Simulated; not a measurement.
ZrC:
```
ZrC
1.0
    2.89096     0.00000     0.00000
    0.00000     2.89096     0.00000
    0.00000     0.00000     2.89096
Zr C
1 1
Direct
  0.00000   0.00000   0.00000
  0.50000   0.50000   0.50000
```

Relaxed with PBEsol. Special points in fractions of this cell's reciprocal vectors: Γ (0.000, 0.000, 0.000); X (0.000, 0.500, 0.000); M (0.500, 0.500, 0.000); R (0.500, 0.500, 0.500).

### Question
List the band energies nearest the Fermi level at these points for plane-wave PAW PBEsol with spin–orbit coupling.

### Answer
In eV from the Fermi level; about four levels below and three above (degenerate sets whole), none deeper than 8.9 eV; points with the same levels are listed once.

| k | below | above |
|---|---|---|
| Γ | -2.08 -2.08 -2.08 -2.08 | 1.18 1.18 1.30 1.30 1.30 1.30 |
| X | -1.10 -1.10 -0.96 -0.96 | 5.92 5.92 6.31 6.31 |
| M | -2.10 -2.10 -0.66 -0.66 | 1.97 1.97 2.66 2.66 |
| R | -5.52 -5.52 -5.52 -5.52 -5.50 -5.50 | 8.03 8.03 8.03 8.03 |

Space group Pm-3m (CsCl type). A made-up cell: these elements were put on the sites of a structure type; neither database checked (COD, Materials Project) lists it. It is not the phase usual at ambient conditions (space group No. 225). Symmetry was held in the PBEsol relaxation. At this level the phase is mechanically unstable. The run is not spin-polarised.

Potentials: the earlier of the program's two PAW sets. The files were generated under PBE; for other functionals the program regenerates the frozen cores, and for LDA and PBEsol the local potential too.
